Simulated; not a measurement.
The computed numbers are results of PBE, scalar-relativistic (no spin polarisation) in a plane-wave PAW code at 420 eV, Γ-centred 10×10×10 mesh, 0.05 eV Gaussian smearing; PAW files: the program's generated set soft_2.

A compound XB has these computed properties.

```yaml
Space_group: Cmcm (No. 63)
Conventional_cell: a = 3.694 Å, b = 13.516 Å, c = 3.261 Å, α = 90.00°, β = 90.00°, γ = 90.00°
Volume: 20.35 Å³/atom
Band_gap: zero (metallic)
Density_of_states_at_the_Fermi_level: 0.91 states/(eV·atom)
Bader_charges: X 0.98; B -0.98 e
f_electrons_orthogonalised_atomic_orbitals: X 0.51
Formation_energy_from_the_elements_0_K_uncorrected: -0.29 eV/atom
Bulk_modulus_Birch–Murnaghan: 59 GPa
```

Sites: X on 4c, B on 4c.

Problem. Which element is X?
A. Ra
B. Th
C. Ac
D. Pa

Solution. B. X is Th, so the compound is ThB.

The start was a prototype's sites filled with these elements, not a measured cell.

No spin–orbit coupling, a notable omission for heavy elements.

Wall times with 4 atoms in the input, where recorded: PBE fixed-volume relaxation (7 runs), 65 s to 1.7 min each; PBE single point, 84 s. They ran on 2 threads (processor not recorded). Each time covers all that its run computed. The program was a development build.
